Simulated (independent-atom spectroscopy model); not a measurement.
Ion backscattering of Nd₅Mg

Material: Nd₅Mg, density 6.242 g/cm³ (from a DFT-relaxed cell). Simulated ion backscattering from a thin film (Rutherford cross sections with L'Ecuyer screening, mean atomic weights, no energy loss or resonances); ideal resolution, and atoms about as light as the ion give no peak.

Conditions: 1.5 MeV ⁴He ions, scattering angle 150°.

```tsv
energy (keV)	assignment	relative intensity	kinematic factor	cross section (b/sr)
806	Mg	0.77	0.5376	0.363
1352	Nd	100.0	0.9016	9.36
```
